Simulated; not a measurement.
Energy landscape near a GaGe₃ structure

Level of theory: DFT PBE, scalar-relativistic, plane waves, PAW.

Plane waves to 420 eV, a k mesh through Γ of 10×10×10 on the computed 4-atom cell and Gaussian smearing (0.10 eV); no spin polarisation.

Reference cell:

```
Ga Ge
1.0
     4.27847    0.00000    0.00000
     0.00000    4.27847    0.00000
     0.00000    0.00000    4.27847
Ga Ge
1 3
Direct
  0.00000 0.00000 0.00000
  0.00000 0.50000 0.50000
  0.50000 0.00000 0.50000
  0.50000 0.50000 0.00000
```

Each variant moves atoms of this cell by the vectors given, if any (Å), and then applies a symmetric strain (tensor components, Cartesian axes). The reference cell isn't relaxed at this level. Energies are per atom at zero smearing, counted from the lowest variant. Pressure is positive in compression.

1. strain (xx yy zz yz xz xy, %) 4.97 4.97 4.97 0.00 0.00 0.00
2. strain (xx yy zz yz xz xy, %) -3.18 -3.18 -3.18 0.00 0.00 0.00
3. strain (xx yy zz yz xz xy, %) 3.16 3.16 3.16 0.00 0.00 0.00
4. strain (xx yy zz yz xz xy, %) 4.99 4.99 4.99 0.00 0.00 0.00

```
variant  ΔE (meV/atom) P (GPa) largest force (eV/Å) gap on mesh (eV) space group
      1           46.7    -6.67                  0.00                 0        Pm-3m
      2            0.0     6.49                  0.00                 0        Pm-3m
      3              ?        ?                     ?                 ?            ?
      4           47.2    -6.68                  0.00                 0        Pm-3m
```

**Question.** Give the withheld rows.

**Answer.**
| variant | ΔE (meV/atom) | P (GPa) | largest force (eV/Å) | gap on mesh (eV) | space group |
| --- | --- | --- | --- | --- | --- |
| 3 | 4.9 | -4.94 | 0.00 | 0 | Pm-3m |

Time and hardware: 4 timed runs behind this (PBE single point; inputs of 4 atoms) needed 12 to 16 s of wall time each, on one thread (processor not recorded). The program was a development build.
